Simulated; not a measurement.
Bi (space group Cmcm)

```yaml
crystal:
  lattice:
    - [2.31326, -2.29423, 0.00000]
    - [2.31326, 2.29423, 0.00000]
    - [0.00000, 0.00000, 6.47128]
  atoms:
    - { symbol: Bi, position: [0.53384, 0.46616, 0.75000] }
    - { symbol: Bi, position: [0.46616, 0.53384, 0.25000] }
```

Equation-of-state scan: isotropic scaling of the cell above, V₀ being its volume. The atoms relax within the cell's symmetry.

Calculation: r2SCAN (plane waves to 500 eV, PAW, scalar-relativistic). k mesh 14×14×7 (Γ-centred), Fermi-Dirac smearing 0.05 eV. E stands for the smeared free energy. Compression counts positive. With the shape held, the modulus is that of even scaling; a crystal free to change shape is softer. Bi was relaxed with its symmetry unable to fall. Spin-orbit coupling is left out, though Bi is heavy. The relaxation of Bi began in P2_1/m and ended in this group. This structure of Bi comes from the Materials Project and wasn't matched to a measured cell, so whether it has been observed is unchecked; the measured ambient cells at hand have space group No. 166. ΔE is measured from the relaxed starting cell. The last digit holds for this mesh only.

| V (Å³/atom) | ΔE (meV/atom) |
|---|---|
| 30.910 | withheld |
| 31.482 | 43.3 |
| 32.054 | 26.9 |
| 32.627 | 14.7 |
| 33.199 | 6.5 |
| 33.772 | 1.6 |
| 34.344 | 0.0 |
| 34.917 | 1.5 |
| 35.489 | 5.7 |
| 36.061 | 12.2 |
| 36.634 | 21.0 |
| 37.206 | 31.9 |
| 37.779 | 44.6 |

Question: Fit a third-order Birch-Murnaghan form (E₀, V₀, B₀, B₀′ free) to the given rows and predict ΔE at V = 30.910.

Answer: Least squares on the 12 given rows: ΔE = E₀ + (9V₀B₀/16)·y²·[2 + (B₀′ − 4)y], y = (V₀/V)^(2/3) − 1, with V₀ = 34.347 Å³/atom, B₀ = 49.46 GPa (160.2 GPa = 1 eV/Å³; the term in eV is multiplied by 1000), B₀′ = 4.45, E₀ = 0.10 meV/atom; root-mean-square residual 0.05 meV/atom. At 30.910 the fit gives 64.4 meV/atom; the calculation gives 64.4 meV/atom, the same to the digits shown. For the pressure the fit gives 6.6 GPa against the computed 6.6 GPa.

(Under strain, the slope of the energy per volume gives the stress and its curvature an elastic modulus.)
